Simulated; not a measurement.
CoAs (NiAs type, space group No. 194) at seven volumes, DFT-LDA with PAW potentials, shape and atoms relaxed at each. One row is withheld.

| V (Å³/atom) | P (GPa) |
|---|---|
| 11.709 | 23.32 |
| 12.095 | 14.17 |
| 12.481 | 6.48 |
| 12.867 | 0.00 |
| 13.253 | -5.45 |
| 13.639 | -10.03 |
| 14.025 | ? |

Q: Fit the shown pressures and predict the withheld one.

A: Third-order Birch–Murnaghan: P = (3/2)B₀(x^(7/2) − x^(5/2))[1 + (3/4)(B′ − 4)(x − 1)] with x = (V₀/V)^(2/3). Least squares on the six rows gives V₀ = 12.867 Å³/atom, B₀ = 197.7 GPa, B′ = 4.73. At V = 14.025, x = 0.9442 and P = -13.90 GPa. The run itself gave -13.87 GPa.

Space group P6_3/mmc (NiAs type). The first step of the workflow began from a Materials Project structure, measured or hypothetical; the Crystallography Open Database copy checked does not list it. COD files the formula under space group No. 63. Whether it is the stable phase at ambient conditions was not checked. The cell was relaxed with LDA under the symmetry of its start; its stability against distortions is not shown here. No spin polarisation was allowed.

Potentials: the later of the program's two PAW sets.
